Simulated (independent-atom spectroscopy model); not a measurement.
**X-ray reflectivity of CdTe / LiNbO₃ / MgO**

Model calculation of the specular X-ray reflectivity by Parratt recursion with Névot-Croce roughness and Henke factors; no beam divergence or background; θ is the grazing angle of incidence, not 2θ. Photon energy 8047.8 eV; layers from the top.

| layer | density (g/cm³) | thickness (nm) | roughness of its top (nm) |
| --- | --- | --- | --- |
| CdTe | 5.55 | 15.3 | 0.74 |
| LiNbO₃ | 3.98 | 30.9 | 0.83 |
| MgO | 3.58 | substrate | 0.73 |

```tsv
θ (°)	log₁₀ R
0.07	-0.02
0.09	-0.03
0.11	-0.04
0.13	-0.05
0.15	-0.06
0.17	-0.07
0.19	-0.08
0.21	-0.09
0.23	-0.11
0.25	-0.14
0.27	-0.18
0.29	-0.29
0.31	-0.41
0.33	-0.55
0.35	-0.76
0.37	-0.98
0.39	-1.24
0.41	-1.52
0.43	-1.72
0.45	-1.78
0.47	-1.82
0.49	-1.84
0.51	-1.85
0.53	-1.89
0.55	-1.99
0.57	-2.12
0.59	-2.24
0.61	-2.38
0.63	-2.56
0.65	-2.73
0.67	-2.81
0.69	-2.81
0.71	-2.82
0.73	-2.83
0.75	-2.82
0.77	-2.81
0.79	-2.85
0.81	-2.94
0.83	-3.04
0.85	-3.14
0.87	-3.25
0.89	-3.39
0.91	-3.55
0.93	-3.63
0.95	-3.64
0.97	-3.63
0.99	-3.64
1.01	-3.63
1.03	-3.62
1.05	-3.62
```

The reflectivity stays below one half from 0.31° on. Away from its ends the grid shows no minima deeper than 0.02 in log₁₀ R, and log₁₀ R is -3.6 at 1.05°.
